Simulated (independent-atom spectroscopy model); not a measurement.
C: calculated X-ray and electron spectroscopy data

Density 2.2 g/cm³ (nominal value); formula mass 12.0 g/mol; mass fractions C 100.0 %.

**Photoelectron survey.** Simulated survey. Each area is atoms × Dirac-Hartree-Slater cross section × dipole angular factor (unpolarised light) × TPP-2M mean free path, with flat transmission and tabulated elemental binding energies, so there are no chemical shifts. The TPP-2M gap parameter is set to 0, which shortens the paths if the solid is an insulator. Listed are full shells bound by more than 14 eV, with kinetic energy above 150 eV and area above 1 % of the strongest (a doublet is listed only if both partners pass the cuts on binding and kinetic energy, and then whole if its stronger partner passes 1 %); Auger lines and the 2s levels of N, O and F are left out, and shallow levels are bands in real solids.

Conditions: photon energy 1486.7 eV, 54.7° between source and analyser.

| binding energy (eV) | assignment | relative intensity |
| --- | --- | --- |
| 18.0 | C 2s | 5.5 |
| 284.2 | C 1s | 100.0 |

**Electron mean free paths.** Calculated: TPP-2M for λ, Dirac partial waves of free atoms for elastic scattering, and the effective attenuation length L = λ(1 − 0.738 ω), ω being the single-scattering albedo. The TPP-2M gap parameter is set to 0, which shortens the paths if the solid is an insulator. Both formulas are extrapolated above 2 keV.

TPP-2M valence count per formula unit: 4; free-electron plasmon energy 24.7 eV.

```tsv
energy (eV)	inelastic λ (nm)	elastic (nm)	transport (nm)	albedo	attenuation length (nm)
200	0.901	0.487	1.83	0.330	0.682
224	0.958	0.527	2.16	0.307	0.741
245	1.01	0.561	2.47	0.290	0.792
300	1.14	0.645	3.32	0.255	0.923
1000	2.67	1.67	23.3	0.103	2.47
2000	4.62	3.12	77.3	0.056	4.43
5000	9.85	7.42	396	0.024	9.67
8000	14.7	11.6	926	0.016	14.5
```
